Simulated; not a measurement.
Relaxing an invented TiO structure

All numbers below come from an electronic-structure code, DFT PBE, scalar-relativistic, plane waves, PAW. Cutoff 420 eV, Gaussian smearing, Γ-centred meshes. Cell and atoms relax first on a coarse mesh and then on a finer one. In between, the cell is made exact in the group found at 0.06 Å. In metals the finer mesh still leaves noise of several meV/atom or more. The steps can't lower the symmetry of their start, moments included. Collinear spin, starting moments 1 1 -1 1 0 0 0 0 μB in the order of the atoms; they died out on the coarse mesh, so the last step has no spin.

Recipe of this trial structure of TiO: species swapped into a database cell of PbSe (Pnma, No. 62), with Ti on the Pb sites and O on the Se sites. The dimensions are guesses.

```
CELL_PARAMETERS angstrom
9.68941 0.00000 0.00000
0.00000 3.26634 0.00000
0.00000 0.00000 3.23609
ATOMIC_POSITIONS crystal
Ti 0.85958 0.75000 0.91029
Ti 0.35958 0.75000 0.58971
Ti 0.14042 0.25000 0.08971
Ti 0.64042 0.25000 0.41029
O 0.64231 0.75000 0.95175
O 0.14231 0.75000 0.54825
O 0.35769 0.25000 0.04825
O 0.85769 0.25000 0.45175
```

Energies over the elements count from the elements' standard structures at the same level (O₂ as a molecule), with no fitted energy shifts.

Q: What does it relax into?

A: The symmetry goes from Pnma (No. 62) to Cmcm (No. 63), and the primitive cell from 8 to 4 atoms. The volume per atom shrinks by 12.8 %, from 12.8 to 11.2 Å³. The shortest distance goes from 2.11 Å (Ti–O) to 2.08 Å (Ti–O). The energy falls by about 0.34 eV/atom (the start's value is from the coarse mesh). The end is written in a standard setting, so origin, axes and order of atoms can differ from the start's. Conventional cell: a = 3.026 Å, b = 10.457 Å, c = 2.822 Å. Ti has 5 O at 2.08–2.16 Å and 8 Ti at 2.82–3.03 Å; O has 5 Ti at 2.08–2.16 Å.

```xyz
4
Lattice="1.5131 -5.2284 0.0000 1.5131 5.2284 0.0000 0.0000 0.0000 2.8219" Properties=species:S:1:pos:R:3 pbc="T T T"
Ti    1.5131    1.6281    2.1164
Ti    1.5131   -1.6281    0.7055
O     1.5131    3.7856    2.1164
O     1.5131   -3.7856    0.7055
```

Q: How does it come out in energy, and is it a metal?

A: The energy over the elements is −2.24 eV/atom. The gap on the 16×16×16 mesh of the 4-atom cell is 0 eV (a metal).

The last run used Gaussian smearing of 0.10 eV. A structure relaxed within its symmetry needn't be a true minimum. In all, the 3 runs took 8.2 min on 1 thread of Intel(R) Xeon(R) Platinum 8488C (Sapphire Rapids), with other jobs on the host. Another cell of TiO relaxed alike, in P-62m (a Materials Project cell), lies 0.32 eV/atom lower, so this cell isn't the stable form at this level.
